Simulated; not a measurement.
**Property card for two-dimensional CaSe**

CaSe:
```
CELL_PARAMETERS angstrom
      4.09786     0.00000     0.00000
      0.00000     4.09786     0.00000
      0.00000     0.00000    33.00000
ATOMIC_POSITIONS crystal
  Ca 0.00000 0.50000 0.45837
  Se 0.50000 0.00000 0.45258
  Se 0.00000 0.50000 0.54742
  Ca 0.50000 0.00000 0.54163
```
Free-standing layer in the xy plane with vacuum along z and no interaction between images.

Method: r²SCAN+D4 in a plane-wave PAW code. Lattice and atoms are relaxed at this level; other levels are named.

**Structure**

```yaml
In-plane lattice: a = 4.098 Å
distance_between_the_outermost_nuclei: 3.13 Å
```

**Electronic structure**

```yaml
band_gap: 2.84 eV (direct)
valence_band_maximum: at Γ
conduction_band_minimum: at Γ
Ionisation potential (Kohn–Sham): 5.11 eV
Electron affinity (Kohn–Sham): 2.27 eV
Electron effective mass, in the valley at Γ: 0.29 mₑ
Hole effective mass, in the valley at Γ: "band 1: 0.85 mₑ; band 2: 0.24 mₑ (both along the cell edges; the two bands meet at Γ and are warped, so band 1 is lighter and band 2 heavier along the diagonal)"
Electron effective mass with spin–orbit coupling, in the valley at Γ: 0.29 mₑ
Hole effective mass with spin–orbit coupling, in the valley at Γ: 0.36 mₑ
Gap with spin–orbit coupling: 2.72 eV
HSE06 gap on the r²SCAN+D4 cell: 3.37 eV
HSE06 ionisation potential: 5.43 eV
```

Space group P4/nmm (square). The layer was typed in or built on a layer type; whether it exists free-standing was not checked. The cell was relaxed with r²SCAN+D4 under the symmetry of its start; whether a distortion lowers the energy is not shown. Spin–orbit coupling is left out wherever it is not named.

Potentials: the later of the program's two PAW sets.
